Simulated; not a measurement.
TlBr (CsCl type, space group No. 221), plane-wave PAW r²SCAN. The conduction-band minimum lies at X, with 3 equivalent valleys. Second derivatives d²E/dk² of the lowest band at one valley (eV·Å²), along Cartesian directions:

```csv
direction,d²E/dk²
[100],30.80
[010],30.80
[001],42.65
[110],30.80
[101],36.71
[011],36.71
```

Find the principal effective masses, the density-of-states mass and the conductivity mass.

Off-diagonal terms follow from H_xy = H[110] − (H_xx + H_yy)/2, and m*/mₑ = 7.620 eV·Å² over each eigenvalue: 0.18, 0.25, 0.25. One valley's DOS mass (m₁m₂m₃)^(1/3) = 0.22, conductivity mass 3/(Σ 1/mᵢ) = 0.22 mₑ.

What effective density of states Nc follows at 300 K for parabolic valleys?

Nc = 2.509e19 × 3 × (0.22)^(3/2) ≈ 7.8e18 cm⁻³.

Space group Pm-3m (CsCl type). The r²SCAN relaxation kept the symmetry of its start. The volume moved by -35 % from the start of the relaxation. Spin–orbit coupling is left out wherever it is not named.

Potentials: the later of the program's two PAW sets.

Edges and masses are those of Kohn–Sham bands, whose gap is no quasiparticle gap.
